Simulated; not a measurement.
Data:

Bi₂Te₃:
Space group P-3m1 (No. 164); a = b = 4.3513 Å, c = 10.5608 Å, α = β = 90.00°, γ = 120.00°

| atom | site | symmetry | x | y | z |
|---|---|---|---|---|---|
| Bi | 2d | 3m. | 0.3333 | 0.6667 | 0.1918 |
| Te | 1a | -3m. | 0.0000 | 0.0000 | 0.0000 |
| Te | 2d | 3m. | 0.6667 | 0.3333 | 0.3558 |

This is the PBEsol-relaxed structure.

Question: All from plane-wave PAW PBEsol, unless another level is named. Give the Born charges (a third of the trace).

Answer: Bi +5.30, Te -4.58 to -3.01 e.

Question: What about the electronic dielectric constant ε∞ (DFPT)?

Answer: 28.5 (xx = yy), 19.3 (zz).

A made-up cell: these elements were put on the sites of a structure type; neither database checked (COD, Materials Project) lists it. It is not the phase usual at ambient conditions (space group No. 166). Symmetry was held in the PBEsol relaxation; of distortions, only those at the zone centre were tested. Scalar-relativistic: spin–orbit coupling is off unless named, which matters more the heavier the elements.

Potentials: the later of the program's two PAW sets.
